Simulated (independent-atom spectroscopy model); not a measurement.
## Electron backscattering and penetration of ErCo₂

Material: ErCo₂, density 10.602 g/cm³ (from a DFT-relaxed cell). Monte Carlo simulation with 6000 electron tracks, free-atom Dirac elastic cross sections and the Joy-Luo stopping power; no straggling, secondaries or channelling.

Beam tilt 70° from the normal.

```tsv
beam (keV)	backscatter coefficient	mean exit energy / beam energy	depth holding 99 % of tracks (nm)	median deposition depth (nm)	radius holding 90 % of exits (nm)
2	0.60	0.77	24	4.7	15
3	0.62	0.78	41	8.6	26
50	0.65	0.85	3500	930	1900
```

Run: 1.1 s of CPU time on 1 thread of Intel(R) Xeon(R) Processor @ 2.60GHz (shared host), peak memory 0.87 GiB.
